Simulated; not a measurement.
AlGa3As4 in space group P-4m2 (No. 115; Pearson symbol tP8), PBEsol in a plane-wave PAW code. The conduction-band minimum lies at Γ, with 1 equivalent valley. Second derivatives d²E/dk² of the lowest band at one valley (eV·Å²), along Cartesian directions:

```csv
direction,d²E/dk²
[100],164.9
[010],164.9
[001],152.3
[110],165.2
[101],158.4
[011],158.4
```

### Question
Find the principal effective masses, the density-of-states mass and the conductivity mass.

### Answer
Off-diagonal terms follow from H_xy = H[110] − (H_xx + H_yy)/2, and m*/mₑ = 7.620 eV·Å² over each eigenvalue: 0.046, 0.046, 0.050. One valley's DOS mass (m₁m₂m₃)^(1/3) = 0.047, conductivity mass 3/(Σ 1/mᵢ) = 0.047 mₑ.

### Question
What effective density of states Nc follows at 300 K for parabolic valleys?

### Answer
Nc = 2.509e19 × 1 × (0.047)^(3/2) ≈ 2.6e17 cm⁻³.

### Question
With the computed static dielectric constant 14.7 (mean of the diagonal), estimate a hydrogenic donor's binding energy and radius.

### Answer
E = 13.606 eV × 0.047/14.7² ≈ 3.0 meV; a = 0.529 Å × ε/m* ≈ 170 Å. Semilocal masses tend to be too small when the gap is underestimated.

The start of the workflow was typed in or built on a structure type; neither database checked (COD, Materials Project) lists it. Its standing as an ambient phase is unchecked. The PBEsol relaxation kept the symmetry of its start; its stability against distortions is not shown here. Spin–orbit coupling is left out wherever it is not named.

Potentials: the earlier of the program's two PAW sets. The files were generated under PBE; for other functionals the program regenerates the frozen cores, and for LDA and PBEsol the local potential too.
